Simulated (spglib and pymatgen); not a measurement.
Space group Fm-3m (No. 225); a = 6.0082 Å, b = 6.0082 Å, c = 6.0082 Å, α = 90.00°, β = 90.00°, γ = 90.00°

| atom | site | symmetry | x | y | z |
|---|---|---|---|---|---|
| Rb | 4b | m-3m | 0.5000 | 0.5000 | 0.5000 |
| H | 4a | m-3m | 0.0000 | 0.0000 | 0.0000 |

Question: Generate every atomic position in the conventional cell.

Answer: 8 atoms, in fractional coordinates:

```csv
atom,x,y,z
Rb,0.0000,0.0000,0.5000
Rb,0.0000,0.5000,0.0000
Rb,0.5000,0.0000,0.0000
Rb,0.5000,0.5000,0.5000
H,0.0000,0.0000,0.0000
H,0.0000,0.5000,0.5000
H,0.5000,0.0000,0.5000
H,0.5000,0.5000,0.0000
```

The structure is the DFT-relaxed one (GGA, GGA+U or r2SCAN) of Materials Project entry mp-24721. (spglib and pymatgen; tolerance 0.01 Å.)
